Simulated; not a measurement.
How far is this Ta2H from the hull?

The calculation used an electronic-structure code, DFT PBE, scalar-relativistic, plane waves, PAW. Settings: cutoff 420 eV, Γ-centred meshes spaced at most about 0.3 Å⁻¹, and about 0.25 Å⁻¹ or finer for metals (2π included), Gaussian smearing. No spin polarisation.

Energies over the elements count from the elements' standard structures at the same level (H₂ as a molecule), with no fitted energy shifts.

Temperature and zero-point effects are left out. These runs have no spin–orbit coupling, which can matter for Ta. With hydrogen, zero-point motion can shift formation energies by some tens of meV/atom.

The competitors are the elements and 2 reference phases of this chemical system (from databases or known types: Ta2H, TaH2), relaxed at the same level; other known phases may be missing.

The candidate was reached from: YbHg2 type (P-3m1).

```
CELL_PARAMETERS angstrom
2.93953 0.00000 0.00000
-1.46976 2.54571 0.00000
0.00000 0.00000 5.23470
ATOMIC_POSITIONS crystal
Ta 0.33333 0.66667 0.25716
Ta 0.66667 0.33333 0.74284
H 0.00000 0.00000 0.00000
```

Q: Is it stable, and against what?

A: Not the lowest form: another structure of the same formula lies lower. Its formation energy is 0.075 eV/atom. The lowest competing phase at this composition is this:

| phase | space group | source | share of atoms | ΔE_f (eV/atom) |
| --- | --- | --- | --- | --- |
| Ta2H | C222 (No. 21) | Materials Project | 1.0000 | -0.158 |

The candidate lies 0.23 eV/atom above this phase. The candidate matches no cell in the subsets of the Crystallography Open Database and the Materials Project at hand. A phase this far over the hull is unlikely to be made. Shaken at random and relaxed again it fell by 231 meV/atom, so it probably isn't a firm minimum. It has the anti-cadmium iodide type.
